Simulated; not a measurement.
V:
```yaml
crystal:
  lattice:
    - [4.60103, 0.00000, 0.00000]
    - [0.00000, 4.60103, 0.00000]
    - [0.00000, 0.00000, 26.00000]
  atoms:
    - { symbol: V, position: [0.19514, 0.69514, 0.50000] }
    - { symbol: V, position: [0.80486, 0.30486, 0.50000] }
    - { symbol: V, position: [0.30486, 0.19514, 0.50000] }
    - { symbol: V, position: [0.69514, 0.80486, 0.50000] }
```
The layer is periodic in x and y and isolated along z.

Relaxed with PBE. Special points in fractions of this cell's reciprocal vectors: M (0.500, 0.500, 0.000); Γ (0.000, 0.000, 0.000); X (0.000, 0.500, 0.000).

Q: List the band energies nearest the Fermi level at these points for PBE in a plane-wave PAW code.

A: In eV from the Fermi level; about four levels below and three above (degenerate sets whole), none deeper than 8.9 eV; points with the same levels are listed once.

| k | below | above |
|---|---|---|
| M | -0.65 -0.65 -0.04 -0.04 | 0.68 0.68 1.03 1.03 |
| Γ | -0.97 -0.83 -0.26 -0.26 | 0.27 1.40 1.40 |
| X | -0.62 -0.62 -0.51 -0.51 | 0.18 0.18 1.28 1.28 |

Space group P4/mbm. The layer was typed in or built on a layer type; whether it exists free-standing was not checked. It is flat by the symmetry kept. Symmetry was held in the PBE relaxation; whether a distortion lowers the energy is not shown. The workflow began spin-polarised and lost its moments.

Potentials: the later of the program's two PAW sets.
